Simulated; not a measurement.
LiF:
```xyz
2
Lattice="3.1203 0.0000 0.0000 -1.5602 2.7023 0.0000 0.0000 0.0000 26.0000" Properties=species:S:1:pos:R:3 pbc="T T F"
Li     0.0000     1.8015    13.0000
F      1.5602     0.9008    13.0000
```
Free-standing layer in the xy plane with vacuum along z and no interaction between images.

Relaxed with PBE.

### Question
All from DFT-PBE with PAW potentials, unless another level is named. Give the electron affinity (Kohn–Sham).

### Answer
1.12 eV.

### Question
Predict the ionisation potential (Kohn–Sham).

### Answer
7.87 eV.

### Question
Next, the electron effective mass, in the valley at Γ?

### Answer
0.94 mₑ.

Space group P-6m2 (flat honeycomb). The layer was typed in or built on a layer type; whether it exists free-standing was not checked. It is flat by the symmetry kept. The cell was relaxed with PBE under the symmetry of its start; whether a distortion lowers the energy is not shown.

Potentials: the later of the program's two PAW sets.

Edges and masses are those of Kohn–Sham bands, whose gap is no quasiparticle gap.
